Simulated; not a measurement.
A relaxed structure of Hf. Space group P6₃/mmc (No. 194), hcp (Mg type). Level of theory: PBE (plane waves to 420 eV, PAW, scalar-relativistic).

```cif
data_Hf2
_chemical_formula_sum 'Hf2'
_space_group_name_H-M_alt 'P63/mmc'
_space_group_IT_number 194
_space_group_name_Hall '-P 6c 2c'
_cell_length_a 3.20412
_cell_length_b 3.20412
_cell_length_c 5.06894
_cell_angle_alpha 90.000
_cell_angle_beta 90.000
_cell_angle_gamma 120.000
loop_
_atom_site_label
_atom_site_type_symbol
_atom_site_symmetry_multiplicity
_atom_site_Wyckoff_symbol
_atom_site_fract_x
_atom_site_fract_y
_atom_site_fract_z
_atom_site_occupancy
Hf1 Hf 2 d 0.66667 0.33333 0.25000 1
```

| Quantity | Result |
|---|---|
| Volume per atom | 22.53 Å³ |
| Band gap | zero (metallic) |
| Density of states at the Fermi level | about 0.68 states/eV/atom (0.05 eV Fermi–Dirac broadening, 17×17×9 k-mesh) |
| Shortest distances | Hf–Hf 3.14 Å |
| k-mesh | 17×17×9 |

No spin polarisation in the result.

The run could not lose the symmetry of its start; a randomly shaken copy of 2 atoms returns to this structure.

All atoms sit on sites fixed by symmetry, so only the cell could relax.
